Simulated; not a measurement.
## Formation energy of PaGe2 (AlB2-type structure)

Method: PBE, scalar-relativistic; collinear spin; PAW, 420 eV, 10×10×10 k-mesh, Gaussian smearing of 0.05 eV; PAW files: the program's generated set soft_2.

This is a trial structure made by placing the elements on a prototype's sites, so it needn't be the stable form.

It takes space group P6/mmm (No. 191, hexagonal). The conventional cell has a = 4.346 Å, b = 4.346 Å, c = 3.845 Å, α = 90.00°, β = 90.00°, γ = 120.00°. Pa (site symmetry 6/mmm) is surrounded by 12 Ge at 3.16 Å. Ge (site symmetry -6m2) is surrounded by 3 Ge at 2.51 Å. (Neighbours are counted to 15 % beyond the shortest distance.)

The elements were computed in their standard states with the same datasets, cutoff and functional (metals past bismuth relaxed, though not below 94.5 % of their measured volumes, the rest of the way estimated from pressure and bulk modulus). Absolute energies hang on the potentials; compare differences alone.

Energy of the relaxed cell (3 atoms, smearing extrapolated to zero): -22238.636 eV. Elements, in eV/atom: Pa -13647.811, Ge -4294.984.

Question: What is the formation energy?

Answer: [-22238.636 − (1 × -13647.811 + 2 × -4294.984)] / 3 = -0.29 eV/atom, or -28 kJ per mole of atoms.

The value is for 0 K, without zero-point energy. A negative value shows stability against the elements alone, not against other compounds or structures.

The calculation's cell holds 41 valence electrons, an odd number. Without magnetic order each band takes two, so one stays part-filled and the crystal must be a metal. (Only strong correlation, outside this picture, could make a Mott insulator of it.)

For elements this heavy, spin–orbit coupling would shift levels and gaps; it isn't included here.

Timing: 8 of the runs behind this (inputs of 3 atoms) took 44 to 74 s of wall time each (median 56 s), on 2 threads of Arm Neoverse N1. Launch command: `dft run input.yaml --threads 2 --pin off --max-ram 3072MiB --backend cpu --events-out ev --progress --plain --runs-dir out`. The hosts were shared with other jobs. The program was a development build.
